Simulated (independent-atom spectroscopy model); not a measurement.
Model calculation of the refractive index n = 1 − δ + i β from Henke atomic scattering factors, independent atoms; the tables cover 30 eV to 30 keV.

The intended calculation: Cs₂LiPrF₆, density 4.633 g/cm³, photon energy 1740 eV.

Problem. This was typed. What does the program do?

```yaml
formula: Cs2LiPrF6
density: 0.4633   # g/cm3
photon_energy: 1740   # eV
```

Solution. It runs and returns δ = 2.475e-05, β = 7.596e-06. The density was typed ten times too small, and δ and β scale with it. The sound input gives δ = 2.475e-04 and β = 7.596e-05.
